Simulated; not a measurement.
An input:

Input:
```yaml
crystal:
  lattice:
    - [3.3823721268, 0.0, 0.0]
    - [0.0, 3.3823721268, 0.0]
    - [0.0, 0.0, 8.0640701271]
  atoms:
    - { symbol: Y, position: [0.0, 0.5, 0.6720940387] }
    - { symbol: Y, position: [0.5, 0.0, 0.3279059612] }
    - { symbol: Si, position: [0.0, 0.0, 0.0] }
    - { symbol: Si, position: [0.5, 0.5, 0.0] }
    - { symbol: O, position: [0.5, 0.0, 0.6126892218] }
    - { symbol: O, position: [0.0, 0.5, 0.3873107782] }
kpoints:
  mp_grid: { grid: [12, 12, 5] }
basis: { xc_grid: 2 }
hamiltonian:
  xc: pbe
  pseudopotentials: { paw: { folder: ./paw }, kind: paw }
scf:
  occupations: { method: gaussian, width: 0.05 }
relax:
  f_tol: 0.01
  max_steps: 60
  cell: { stress_tol: 0.015 }
output: { eigenvalues: true }
```

Q: How many symmetry operations and irreducible k-points will the run report?

A: 16 operations, 84 of 720 k-points.

Q: With a cutoff of 420 eV, how many plane waves at Γ?

A: 1827.

It took very roughly 90 core-seconds on shared server cores.

Space group P4/nmm. The start of the workflow was typed in or built on a structure type; neither database checked (COD, Materials Project) lists it. Whether it is the stable phase at ambient conditions was not checked. Symmetry was held in the PBE relaxation; whether a distortion lowers the energy is not shown. The run is not spin-polarised.

Potentials: the earlier of the program's two PAW sets.

The program is a plane-wave DFT code.
